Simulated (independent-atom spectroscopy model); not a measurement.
# X-ray reflectivity of Al / MgO

Calculated: specular X-ray reflectivity by Parratt recursion with Névot-Croce roughness and Henke factors; no beam divergence or background; θ is the grazing angle of incidence, not 2θ. Photon energy 8047.8 eV; layers from the top.

```tsv
layer	density (g/cm³)	thickness (nm)	roughness of its top (nm)
Al	2.43	3.67	0.77
MgO	3.58	substrate	0.87
```

(θ (°), log₁₀ R): (0.100, -0.01), (0.150, -0.01), (0.200, -0.01), (0.250, -0.03), (0.300, -0.87), (0.350, -1.53), (0.400, -2.03), (0.450, -2.48), (0.500, -2.91), (0.550, -3.33), (0.600, -3.68), (0.650, -3.88), (0.700, -3.92), (0.750, -3.91), (0.800, -3.91), (0.850, -3.92), (0.900, -3.96), (0.950, -4.02), (1.000, -4.09), (1.050, -4.18), (1.100, -4.29), (1.150, -4.41), (1.200, -4.54), (1.250, -4.68), (1.300, -4.84), (1.350, -5.00), (1.400, -5.18), (1.450, -5.38), (1.500, -5.58), (1.550, -5.80), (1.600, -6.02), (1.650, -6.24), (1.700, -6.46), (1.750, -6.66), (1.800, -6.82), (1.850, -6.94), (1.900, -7.03), (1.950, -7.11), (2.000, -7.19), (2.050, -7.27)

The reflectivity stays below one half from 0.3° on. Away from its ends the grid shows no minima deeper than 0.02 in log₁₀ R, and log₁₀ R is -7.3 at 2.05°.
